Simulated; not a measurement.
Values for one crystal, relaxed and computed with an electronic-structure code at the r²SCAN level (PAW); other levels are named.

| Property | Result |
|---|---|
| Volume per atom | 12.48 Å³ |
| Electronic character | metallic (no gap) |
| Pressure derivative B′ | 5.0 |
| Mechanical stability | stable (all eigenvalues of C positive) |
| Bulk modulus (Birch–Murnaghan fit) | 134 GPa |
| Elastic constants (relaxed ions, GPa) | C11 = 135, C12 = 133, C44 = 97.2 |
| Density of states at the Fermi level | 0.24 states/eV per atom (mean over ±0.08 eV) |

Q: Which compound is it?
A) Al2Cu, I4/mcm (Cu on 4a, Al on 8h)
B) NbZn3Ga3, R-3m (Nb on 3a, Zn on 9d, Ga on 9e)
C) ZnCu, Fd-3m (Cu on 8b, Zn on 8a)
D) LaGa3Cu, I-4m2 (La on 2a, Ga on 4e, Ga on 2c, Cu on 2d)

A: C, ZnCu, Fd-3m (Cu on 8b, Zn on 8a)

The start of the workflow was typed in or built on a structure type; neither database checked (COD, Materials Project) lists it. It is not the phase usual at ambient conditions (space group No. 221). The r²SCAN relaxation kept the symmetry of its start; whether a distortion lowers the energy is not shown. The run is not spin-polarised. As this level gives no gap, shear constants depend on the k-mesh and smearing (Fermi–Dirac, 0.1 eV here).

Potentials: the earlier of the program's two PAW sets. The files were generated under PBE; for other functionals the program regenerates the frozen cores, and for LDA and PBEsol the local potential too.
